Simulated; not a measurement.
Input:

SiC$_{2}$N$_{4}$:
```xyz
14
Lattice="6.6415 0.0000 0.0000 0.0000 6.6415 0.0000 0.0000 0.0000 6.6415" Properties=species:S:1:pos:R:3 pbc="T T T"
Si     3.3207     3.3207     3.3207
Si     0.0000     0.0000     0.0000
C      4.9811     1.6604     1.6604
C      1.6604     1.6604     4.9811
C      1.6604     4.9811     1.6604
C      4.9811     4.9811     4.9811
N      0.9675     5.6739     0.9675
N      4.2883     4.2883     4.2883
N      5.6739     0.9675     0.9675
N      2.3532     2.3532     4.2883
N      0.9675     0.9675     5.6739
N      4.2883     2.3532     2.3532
N      5.6739     5.6739     5.6739
N      2.3532     4.2883     2.3532
```

This is the r²SCAN-relaxed structure.

All from plane-wave PAW r²SCAN, unless another level is named. Give the Bader charges.

Si +3.32, C +2.03, N -1.84 e.

Space group Pn-3m. The first step of the workflow began from a Materials Project structure, measured or hypothetical; the Crystallography Open Database files this formula in space group No. 224, but the cells were not matched. Whether it is the stable phase at ambient conditions was not checked. Symmetry was held in the r²SCAN relaxation; whether a distortion lowers the energy is not shown.

Potentials: the later of the program's two PAW sets.
